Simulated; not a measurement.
## Property card for HgSe

HgSe:
```
HgSe
1.0
    4.17511     0.00000     0.00000
   -2.08756     3.61576     0.00000
    0.00000     0.00000     9.57830
Hg Se
3 3
Direct
  0.00000   0.66418   0.33333
  0.33582   0.33582   0.00000
  0.66418   0.00000   0.66667
  0.00000   0.53761   0.83333
  0.46239   0.46239   0.50000
  0.53761   0.00000   0.16667
```

Space group P3_221 (No. 154); conventional cell a = 4.175 Å, b = 4.175 Å, c = 9.578 Å, α = 90.00°, β = 90.00°, γ = 120.00°.

Method: DFT-LDA with PAW potentials. Geometry: relaxed at this level of theory. Other levels are named where they apply.

**Cell and energy**

```json
{
  "volume_per_atom": "24.10 Å³",
  "density": "9.63 g/cm³",
  "Formation energy from the elements (no fitted shifts)": "-16 kJ/mol of atoms"
}
```

**Electronic structure**

```json
{
 "band_gap": "0.52 eV (indirect)",
 "valence_band_maximum": "off the standard path, at k = (-0.062, 0.000, 0.333) in fractions of the reciprocal vectors",
 "conduction_band_minimum": "on the K–Γ line, 95 % of the way from K (6 equivalent valleys)",
 "smallest_direct_gap_on_the_standard_path": "0.60 eV",
 "hole_effective_mass": "0.45, 0.64, 6.3 mₑ (principal values)",
 "HSE06 gap on the LDA cell": "1.11 eV",
 "Gap with spin–orbit coupling": "0.48 eV"
}
```

**Mechanics**

```json
{
 "Bulk modulus (Birch–Murnaghan fit)": "38.6 GPa",
 "Pressure derivative B′": "7.4"
}
```

The workflow started from a Materials Project entry (that database holds measured and hypothetical structures alike); the Crystallography Open Database copy checked does not list it. COD files the formula under space group No. 216. Whether it is the stable phase at ambient conditions was not checked. The LDA relaxation kept the symmetry of its start; whether a distortion lowers the energy is not shown. A crystal of weakly bound chains computed without a dispersion correction: the cell and the soft elastic constants depend strongly on that. The references are the lowest solids computed at this level, not always the standard phases. Scalar-relativistic: spin–orbit coupling is off unless named, which matters more the heavier the elements.

Potentials: the later of the program's two PAW sets.
